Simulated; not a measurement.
The relaxed structure here is a generated cell of TiSi2: the first start was made by placing the elements on the sites of a structure type, and the end was not matched to a known phase here, so it may be hypothetical. Known forms of TiSi2 include space group No. 63, 70.

A relaxed structure of TiSi2. These are PBEsol (plane waves to 420 eV, PAW, scalar-relativistic) values and carry that method's errors.

```xyz
12
Lattice="4.8213 0.0000 0.0000 -2.4107 4.1754 0.0000 0.0000 0.0000 18.2108" Properties=species:S:1:pos:R:3 pbc="T T T"
Ti     0.0000     2.7836     2.0478
Ti     2.4107     1.3918    11.1532
Ti     2.4107     1.3918    16.1630
Ti     0.0000     2.7836     7.0576
Si     0.0000     2.7836     4.5527
Si     2.4107     1.3918    13.6581
Si     2.4107     0.0000     0.0000
Si     1.2053     2.0877     9.1054
Si    -1.2053     2.0877     0.0000
Si     2.4107     0.0000     9.1054
Si     1.2053     2.0877     0.0000
Si    -1.2053     2.0877     9.1054
```

Question: Find the space group and the Wyckoff positions (tolerance 0.01 Å).

Answer: Space group P6₃/mmc (No. 194); a = 4.8213 Å, b = 4.8213 Å, c = 18.2108 Å, α = 90.00°, β = 90.00°, γ = 120.00°

```json
[
 {"atom": "Ti", "site": "4f", "symmetry": "3m.", "x": "0.3333", "y": "0.6667", "z": "0.1124"},
 {"atom": "Si", "site": "2c", "symmetry": "-6m2", "x": "0.3333", "y": "0.6667", "z": "0.2500"},
 {"atom": "Si", "site": "6g", "symmetry": ".2/m.", "x": "0.5000", "y": "0.5000", "z": "0.5000"}
]
```

Question: Give the shortest distances between elements (the closest pairs, up to four, under 3.6 Å).

Answer: Si–Si 2.41 Å; Si–Ti 2.48 Å.

```yaml
volume_per_atom: 30.55 Å³
density: 1.88 g/cm³
band_gap: no gap (metallic)
Density of states at the Fermi level: about 0.83 states/eV/atom (0.05 eV Fermi–Dirac broadening, 9×9×2 k-mesh)
```

The final calculation was run without spin polarisation, so it does not show whether this cell would be magnetic.

The run could not lose the symmetry of its start, so the end can be a saddle point.
